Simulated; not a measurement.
Q: FeS (NiAs type, P6_3/mmc) is relaxed with the unnamed program at the PBE level (PAW). What lattice parameters of the conventional cell result?

A: a = 3.330 Å, c = 5.090 Å.

Q: Is it a metal or does it have a gap at this level?

A: No gap at this level.

The workflow started from an entry of the Crystallography Open Database (COD), which files this formula under 3 space groups. Whether it is the stable phase at ambient conditions was not checked. The PBE relaxation kept the symmetry of its start; whether a distortion lowers the energy is not shown. The workflow began spin-polarised and lost its moments. The volume moved by -17 % from the start of the relaxation. The volume fell by over 15 % from the filed cell, which may lack light atoms or belong to other conditions.

Potentials: the later of the program's two PAW sets.
